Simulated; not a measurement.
TiCdO$_{3}$ in space group R-3 (No. 148; Ti on 6c, Cd on 6c, O on 18f), PBEsol (plane waves, PAW), all energies at zero smearing, with the estimated change up to a 700 eV cutoff added, with one set of potentials and settings (totals compare only within such a set). Cell of 10 atoms (2 Ti, 2 Cd, 6 O): -24689.111 eV.

| element | reference phase | E (eV/atom) |
|---|---|---|
| Ti | P6/mmm, 3 atoms in the cell | -2473.9117 |
| Cd | P6_3/mmc, 2 atoms in the cell | -8184.0667 |
| O | C2/m, 4 atoms in the cell, spin-polarised | -558.3554 |

Formation energy per atom, worked out: (-24689.111 − 2×(-2473.9117) − 2×(-8184.0667) − 6×(-558.3554))/10 = -2.302 eV/atom (-222 kJ per mol of atoms), at 0 K, without zero-point energy or fitted corrections.

The first step of the workflow began from a Materials Project structure, measured or hypothetical; the Crystallography Open Database files this formula in space group No. 148, but the cells were not matched. Whether it is the stable phase at ambient conditions was not checked. Symmetry was held in the PBEsol relaxation; its stability against distortions is not shown here. The run is not spin-polarised. The references are the lowest solids computed at this level, not always the standard phases (solids in place of the gases).

Potentials: the later of the program's two PAW sets.
